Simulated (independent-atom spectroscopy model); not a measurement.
Calculated core-loss signals from Born partial cross sections, each subshell integrated from its own tabulated edge; fine structure, white lines and giant resonances are missing. Listed are K, p, d and f edges from 35 to 3200 eV; where a pair is split by more than 0.35 of the window only the lower edge is given, and overlap of windows is ignored. Conditions: 80 keV beam, collection semi-angle 50 mrad, window 100 eV.

**Question.** Every element of the compound shows at least one peak. Which elements are present, and in what ratio?

| edge (eV) | relative intensity |
| --- | --- |
| 346 | 100.0 |
| 685 | 15.2 |

In this model the signal per atom, relative to the largest, is 1.00 for the peak at 346, 0.0758 for the peak at 685.

**Answer.** CaF₂. Assignments: 346 Ca L2,3, 685 F K. Intensity over signal per atom gives Ca 100.0/1.00 ≈ 100, F 15.2/0.0758 ≈ 200, in the ratio 1 : 2.
